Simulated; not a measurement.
CaSe:
```
CaSe
1.0
    0.00000     2.97108     2.97108
    2.97108     0.00000     2.97108
    2.97108     2.97108     0.00000
Ca Se
1 1
Cartesian
  0.00000   0.00000   0.00000
  2.97108   2.97108   2.97108
```

Relaxed with HSE06. Special points in fractions of this cell's reciprocal vectors: Γ (0.000, 0.000, 0.000); X (0.500, 0.000, 0.500); U (0.625, 0.250, 0.625); K (0.375, 0.375, 0.750); L (0.500, 0.500, 0.500); W (0.500, 0.250, 0.750).

Question: List the band energies nearest the valence-band maximum at these points for HSE06 in a plane-wave PAW code.

Answer: In eV from the valence-band maximum; about four levels below and three above (degenerate sets whole), none deeper than 8.9 eV; points with the same levels are listed once.

| k | below | above |
|---|---|---|
| Γ | 0.00 0.00 0.00 | 4.22 4.92 4.92 4.92 |
| X | -2.77 -1.03 -1.03 | 3.01 5.96 6.45 |
| U | -2.46 -2.19 -1.18 | 4.34 6.95 7.21 |
| L | -3.53 -1.22 -1.22 | 5.35 6.94 7.05 7.05 |
| W | -2.15 -2.15 -1.77 | 5.62 5.62 6.43 |

Space group Fm-3m (rock salt). Symmetry was held in the HSE06 relaxation. The hybrid was solved on a coarse mesh, the path and, where they were found, the r²SCAN edge points; its band edges are the extreme levels among these. Scalar-relativistic: spin–orbit coupling is off unless named, which matters more the heavier the elements.

Potentials: the later of the program's two PAW sets.
